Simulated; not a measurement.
**What strain does to BeGeP2 (ordering on zincblende)**

BeGeP2, ordered on the zincblende lattice (P-4m2) with 4 atoms a cell, relaxed with r2SCAN in a plane-wave code. It is tetragonal, P-4m2 (No. 115); conventional cell a = 3.679 Å, c = 5.161 Å, 17.47 Å³ an atom. Be has 4 P at 2.17 Å; P has 2 Be at 2.17 Å and 2 Ge at 2.33 Å; Ge has 4 P at 2.33 Å.

The axes x, y and z are those of this cell:
```xyz
4
Lattice="3.6793 0.0000 0.0000 0.0000 3.6793 0.0000 0.0000 0.0000 5.1614" Properties=species:S:1:pos:R:3 pbc="T T T"
Be    0.0000    0.0000    0.0000
P     0.0000    1.8396    1.1542
Ge    1.8396    1.8396    2.5807
P     1.8396    0.0000    4.0071
```

Unstrained: The PBE gap is indirect, 0.374 eV (Γ to M), below the direct gap of 1.066 eV at Γ. The r2SCAN gap is indirect, 0.578 eV (Γ to M), below the direct gap of 1.349 eV at Γ. The HSE06 gap is indirect, 1.056 eV (Γ to M), below the direct gap of 1.830 eV at Γ. Meshes: PBE 8×8×6, r2SCAN 8×8×6, HSE06 6×6×4. Strains are changes of length per length. After each strain the atoms were relaxed again with r2SCAN within the symmetry that the strain leaves, so tilts or polar shifts that break it weren't tested; points keep the names that they have in the unstrained zone. No spin polarisation and no zero-point or thermal motion; the cell was built from a prototype and may be hypothetical.

Changes of the least gap in eV (an overlap counts as a negative gap):
```csv
strain,volume change (%),space group,PBE,r2SCAN,HSE06,"energy rise, r2SCAN (meV/atom)"
uniaxial +2.34 % along z,+2.3,P-4m2,-0.036,-0.044,-0.039,4.5
"biaxial -4.56 % in x and y, z held",-8.9,P-4m2,-0.426,-0.440,-0.442,55.2
```

Uniaxial +2.34 % along z, other directions held. HSE06: the gap goes from 1.056 to 1.017 eV (-0.039 eV); with r2SCAN the top three valence levels at Γ, grouped 2+1 from the top over 170 meV, become 2+1 over 292 meV. Stress change with r2SCAN, compression positive: xx -1.21, yy -1.21, zz -3.67 GPa.

Biaxial -4.56 % in x and y, z held. PBE: gap 0.37 before, none (overlap 0.05) after (eV); it has closed. HSE06: the gap goes from 1.056 to 0.614 eV (-0.442 eV); with r2SCAN the top three valence levels at Γ, grouped 2+1 from the top over 170 meV, become 2+1 over 437 meV. Stress change with r2SCAN, compression positive: xx +12.38, yy +12.38, zz +6.56 GPa.

Spin-orbit coupling is left out.

The meshes of the hybrids are coarse, so their gaps aren't converged to the digits shown.

The splittings at Γ are without spin-orbit coupling, which regroups them where it is of like size or larger.

Timing: 12 timed runs behind this (inputs of 4 atoms) took 2.6 s to 3.4 min of wall time each (median 29 s), on 2 to 4 threads of Arm Neoverse N1 (where recorded). Of these: PBE single point (2 runs), 2.6 to 3 s each on 4 threads; r2SCAN single point (3 runs), 6.2 to 22 s each on 2 to 4 threads; PBE band structure, 15 s on 2 threads; PBE relaxation, 35 s on 2 threads; r2SCAN relaxation, 39 s on 2 threads; HSE06 single point (3 runs), 49 s to 3.4 min each on 2 to 4 threads. Launch command of the longest: `dft run input.yaml --threads 2 --pin off --max-ram 2211MiB --backend cpu --events-out ev --progress --plain --runs-dir out`. Each time covers all that its run computed. Some hosts were shared, so the times are rough. The program was a development build.
